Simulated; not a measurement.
CmIr₂, relaxation

Input:

```yaml
crystal:
  lattice:
    - [-0.017153, 3.828008, 4.002324]
    - [3.90152, -0.034217, 4.019388]
    - [3.709852, 3.653404, 0.157451]
  atoms:
    - { symbol: Ir, position: [0.610349, 0.651579, 0.623743], spin: 1.0 }
    - { symbol: Ir, position: [0.164734, 0.569177, 0.58859], spin: -1.0 }
    - { symbol: Ir, position: [0.645336, 0.570666, 0.095231], spin: 1.0 }
    - { symbol: Ir, position: [0.59199, 0.135132, 0.657933], spin: -1.0 }
    - { symbol: Cm, position: [0.027551, 0.045818, 0.970426], spin: 7.0 }
    - { symbol: Cm, position: [0.273659, 0.293894, 0.23531], spin: -7.0 }
kpoints:
  mp_grid: { grid: [4, 4, 4], shift: [0.0, 0.5, 0.5] }
magnetization:
  spin_polarized: true
scf:
  occupations: { method: fermi_dirac }
  lower_state_search: "off"
hamiltonian:
  pseudopotentials: { kind: paw }
  xc: pbe
basis:
  ecutwfc: 420
  fft_grid_basis: typed
relax:
  max_steps: 40
  cell: { p_target: 0.0 }
output:
  forces: true
  stress: true
  eigenvalues: true
  populations: true
  elf: true
  write_potential: true
  volumetric_format: npy
  dos:
    e_range: [-12, 8]
    de: 0.05
    projected: { site_lists: { Cm: [Cm], Ir: [Ir] } }
  write_density: true
  bader: false
checkpoint:
  read: saved_state
```

Launch command:

```bash
dft run input.yaml --threads 2 --pin off --max-ram 4096MiB --backend cpu --events-out ev --progress --plain --runs-dir out
```

Origin of the cell: a strained cell with displaced atoms, so it need not be a known compound.

The smearing width isn't typed, so it takes its default of 0.1 eV.

The saved state is a converged single point of the same cell. Its moments changed on the way.

Excerpt of the output:

```
SCF iter   1: F=—  HF=-80131.573320 eV  Δρ=2.02e-3  dr2=2.11e-3  dr2_m=4.32e-4  M=0.035 μB ∫|m|=13.645 μB
SCF iter   2: F=—  HF=-80131.580134 eV  Δρ=1.43e-3  dr2=7.69e-4  dr2_m=2.14e-4  M=0.034 μB ∫|m|=13.645 μB
SCF iter   3: F=—  HF=-80131.585705 eV  Δρ=5.64e-4  dr2=1.07e-4  dr2_m=9.97e-5  M=0.033 μB ∫|m|=13.645 μB
SCF iter   4: F=—  HF=-80131.586840 eV  Δρ=2.24e-4  dr2=7.59e-6  dr2_m=4.80e-5  M=0.033 μB ∫|m|=13.645 μB
SCF iter   5: F=—  HF=-80131.587092 eV  Δρ=1.58e-4  dr2=3.09e-6  dr2_m=2.40e-5  M=0.033 μB ∫|m|=13.645 μB
SCF iter   6: F=—  HF=-80131.587219 eV  Δρ=1.09e-4  dr2=3.73e-7  dr2_m=1.23e-5  M=0.033 μB ∫|m|=13.645 μB
SCF iter   7: F=—  HF=-80131.587283 eV  Δρ=7.84e-5  dr2=1.19e-7  dr2_m=6.22e-6  M=0.033 μB ∫|m|=13.645 μB
SCF iter   8: F=—  HF=-80131.587315 eV  Δρ=5.57e-5  dr2=2.29e-8  dr2_m=3.15e-6  M=0.033 μB ∫|m|=13.645 μB
SCF iter   9: F=—  HF=-80131.587331 eV  Δρ=3.96e-5  dr2=1.08e-8  dr2_m=1.60e-6  M=0.033 μB ∫|m|=13.645 μB
SCF iter  10: F=-80131.587348 eV  HF=-80131.587348 eV  Δρ=2.61e-6  dr2=4.09e-9  dr2_m=6.29e-9  M=0.033 μB ∫|m|=13.645 μB
relax step   1: F+E_penalty+E_count = -80131.587348 eV  Δ(F+E_penalty+E_count) = +0.000e0 eV  max|allowed force component| = 4.836e0 eV/Å  Δτ_max = 0.0000 Å  P = +10.857 GPa  Ω = 112.538 Å³ […]
relax step   2: F+E_penalty+E_count = -80133.589074 eV  Δ(F+E_penalty+E_count) = -2.002e0 eV  max|allowed force component| = 1.048e0 eV/Å  Δτ_max = 0.1919 Å  P = -3.556 GPa  Ω = 113.982 Å³  e […]
relax step   3: F+E_penalty+E_count = -80133.974623 eV  Δ(F+E_penalty+E_count) = -3.855e-1 eV  max|allowed force component| = 9.706e-2 eV/Å  Δτ_max = 0.2000 Å  P = +4.958 GPa  Ω = 108.062 Å³ […]
relax step   4: F+E_penalty+E_count = -80134.017254 eV  Δ(F+E_penalty+E_count) = -4.263e-2 eV  max|allowed force component| = 1.392e-2 eV/Å  Δτ_max = 0.0297 Å  P = -0.518 GPa  Ω = 111.045 Å³ […]
relax step   5: F+E_penalty+E_count = -80134.018000 eV  Δ(F+E_penalty+E_count) = -7.455e-4 eV  max|allowed force component| = 1.751e-3 eV/Å  Δτ_max = 0.0018 Å  P = +0.010 GPa  Ω = 110.735 Å³ […]
relax step   6: F+E_penalty+E_count = -80134.016677 eV  Δ(F+E_penalty+E_count) = +1.323e-3 eV  max|allowed force component| = 1.831e-3 eV/Å  Δτ_max = 0.0000 Å  P = +0.022 GPa  Ω = 110.735 Å³  stress off target by 3.05e-2 GPa […]
SCF 6 converged in 9 iterations: F = -80134.016677 eV  dr2 = 3.82e-12
basis re-selected at this cell: Δ(F+E_penalty+E_count) = +1.323e-3 eV, ΔP = +0.012 GPa vs the last step (what re-selecting the basis moved, of the pressure what is left beyond the Pulay corre […]
SCF converged after 9 iterations
Magnetization: -0.0000 μB (52.0000 up, 52.0000 down)
Absolute magnetization: 13.6435 μB (∫|ρ↑−ρ↓|, with the PAW one-centre terms)
Spin contamination: 6.9362 ħ² per cell (⟨S²⟩ above its minimum at these occupations)
Per-site moments (μB) at R_I (Å): [(9.721e-8, 1.110972), (3.915e-6, 1.110916), (-1.804e-5, 1.110916), (3.293e-5, 1.111022), (6.640579, 1.301211), (-6.640705, 1.301365)]
Free energy (F): -80134.016677 eV
Harris-Foulkes:  -80134.016677 eV  (|F-HF|=2.91e-11)
Internal energy: -80133.874222 eV  (E = F + TS)
E sigma→0 (E₀):  -80133.945449 eV
Entropy (-TS):   -0.142455 eV (-23.743 meV/atom)
Fermi energy:    21.230492 eV
--- Per-component energies (eV) ---
  E_band       = -296.677811
  E_kinetic    = 3210.499214
  E_local      = -8109.110370  (includes V_loc(G=0)·N_el)
  E_nonlocal   = 1854.003420
  E_hartree    = 3109.021142
  E_xc         = -1426.600853
  E_vxc        = -1588.298690  (∫ρ·V_xc dr)
  E_paw        = -64704.562421  (= ΣΔE_a)
  E_vpaw       = -1881.813913  (= ΣTr[D̂ρ^β])
  E_aug_tail   = 0.000252  (compensation charges beyond the density's cutoff)
  E_ewald      = -14067.124606
  E_smearing   = -0.142455  (= −TS)
  Σ components = -80134.016677   (vs F -80134.016677, Δ=0.00e0)
--- Forces (eV/Å), atoms counted from 1 ---
  atom   1  Ir    -0.000800     0.000713     0.000603
  atom   2  Ir    -0.000888    -0.001399     0.000652
  atom   3  Ir     0.001246     0.000442    -0.001831
  atom   4  Ir    -0.000009     0.000466    -0.000754
  atom   5  Cm     0.000611     0.000025     0.000453
  atom   6  Cm    -0.000160    -0.000247     0.000876
  max |Σ_I F_I| component: 2.85e-7 eV/Å
--- Stress (GPa, compression-positive) ---
        0.019414       0.005806      -0.002831
        0.005806       0.027474       0.000926
       -0.002831       0.000926       0.019144
  P = ⅓ Tr σ = 0.0220 GPa (0.220 kbar)
--- Relaxed structure (5 steps of the walk, 5 accepted, 1 SCFs on fresh bases) ---
  F+E_penalty+E_count = -80134.016677 eV   max|allowed force component| = 1.831e-3 eV/Å   (the final SCF, on the basis selected at the relaxed cell)
  cell:  # Å, volume = 110.7351 Å³
    - [-3.443e-5, 3.815691, 3.815967]
    - [3.802430, -0.000341, 3.816204]
    - [3.802580, 3.815407, 0.000195]
  atoms:
    - { symbol: Ir, position: [0.635531, 0.627761, 0.611895] }
    - { symbol: Ir, position: [0.135611, 0.627643, 0.611937] }
    - { symbol: Ir, position: [0.635637, 0.627761, 0.111822] }
    - { symbol: Ir, position: [0.635654, 0.127745, 0.611778] }
    - { symbol: Cm, position: [0.010600, 0.002674, 0.986892] }
    - { symbol: Cm, position: [0.260587, 0.252682, 0.236909] }
--- Löwdin populations: 6 sites ---
  site symbol       q [e]    m [muB]
     0     Ir     16.7165    -0.0000
     1     Ir     16.7165     0.0000
     2     Ir     16.7165    -0.0000
     3     Ir     16.7165     0.0000
     4     Cm     18.2729     6.8858
     5     Cm     18.2729    -6.8858
  spilling = 0.005657 (of n_electrons = 104.000000)
```

Before:

Space group P1 (No. 1); the run's cell has a = 5.538 Å, b = 5.602 Å, c = 5.209 Å, α = 59.11°, β = 59.71°, γ = 59.19°. Shortest distances: Ir–Ir 2.35 Å, Cm–Ir 2.64 Å, Cm–Cm 3.11 Å.

After:

Space group I4_1/amd (No. 141); the run's cell has a = 5.396 Å, b = 5.387 Å, c = 5.387 Å, α = 60.12°, β = 59.94°, γ = 59.94°. Shortest distances: Ir–Ir 2.69 Å, Cm–Ir 3.15 Å, Cm–Cm 3.30 Å.

```
Free energy lowered by                                  : 404.9 meV/atom
Volume change                                           : -1.60 %
Final pressure                                          : 0.02 GPa
Relaxation steps listed                                 : 6
Gap on the mesh                                         : none (metal)
Site moments at the end (small spheres, which read low) : Cm5 +6.6, Cm6 -6.6 μB
Total moment                                            : 0.00 μB
```

Caveats: f shells without a U or exact exchange are poorly placed; no spin-orbit coupling, though heavy elements are present; the k mesh is coarse if the cell is a metal; the magnetic state was chosen at the start cell and may not be the lowest after relaxing; the program can leave such a cell on a higher state.

It ran for 3.6 min on 2 threads of Arm Neoverse V2, with other jobs on the host, peak memory 0.7 GiB, from a saved density.
